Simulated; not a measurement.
# CdHC₂O₃: ¹⁷O NMR of the central transition

Cell: a refined structure from the COD whose atoms were relaxed with PBE, the cell held.

Space group P2_1/c (No. 14); a = 3.5793, b = 10.4878, c = 8.5834 Å, β = 99.55°.

```
site  Wyckoff  site symmetry       x       y       z
  Cd       4e              1  0.2124  0.6244  0.9241
   H       4e              1  0.8484  0.6350  0.1797
  C9       4e              1  0.5721  0.5569  0.5998
 C13       4e              1  0.3469  0.5751  0.4419
 O17       4e              1  0.6526  0.6272  0.7197
 O21       4e              1  0.1588  0.6649  0.3702
 O25       4e              1  0.7705  0.5937  0.0768
```

One atom of each set is listed.

Computed with an electronic-structure code: DFT, PBE, plane waves and PAW, scalar-relativistic, 420 eV cutoff, Γ-centred 9×3×4 k-points, Fermi–Dirac smearing 0.05 eV.

¹⁷O has I = 5/2 and Q = -25.58 mb (Pyykkö 2018); at 21.1 T its Larmor frequency is ν₀ = 121.8 MHz. Only the quadrupole interaction is simulated: positions count from each site's isotropic chemical shift, and J coupling is left out, as are shift anisotropy and dipolar coupling, which fast spinning averages.

(1) Give C_Q, η, the quadrupolar product P_Q = |C_Q|(1 + η²/3)^½, the second-order isotropic shift and the breadth of the pattern (fast magic-angle spinning) for each O site.

Results:

(1) 

```csv
site,first shell,C_Q (MHz),η,P_Q (MHz),δ_QIS (ppm),breadth (kHz)
O17,1 C at 1.26 Å; also 2 Cd at 2.43–2.55 Å,8.19,0.52,8.54,-29.5,8.34
O21,"1 C at 1.26 Å, 1 Cd at 2.26 Å; also 1 H at 1.84 Å",6.65,0.87,7.43,-22.3,6.11
O25,"1 H at 0.98 Å, 3 Cd at 2.22–2.29 Å",-5.47,0.06,5.48,-12.1,3.23
```

δ_QIS = −(ν_Q²/30ν₀²)[I(I+1) − 3/4](1 + η²/3) × 10⁶ ppm with ν_Q = 3|C_Q|/[2I(2I−1)]; it falls as 1/B₀² in ppm, and the breadth as 1/B₀ in kHz.

At O25 V_zz points along its shortest bond, to H (within 1°).

Without spin–orbit coupling (the program notes it for Cd) the gradients can shift by some per cent, and by up to a factor of two, as the program warns.

Timing: the run behind this (28 atoms in its input) needed 9.4 min on 2 threads of Arm Neoverse N1, with a peak memory of 1.6 GiB. Launch command: `dft run input.yaml --threads 2 --pin off --max-ram 5120MiB --backend cpu --events-out ev --progress --plain --runs-dir out`. The host was shared, so the time is rough. The program was a development build.
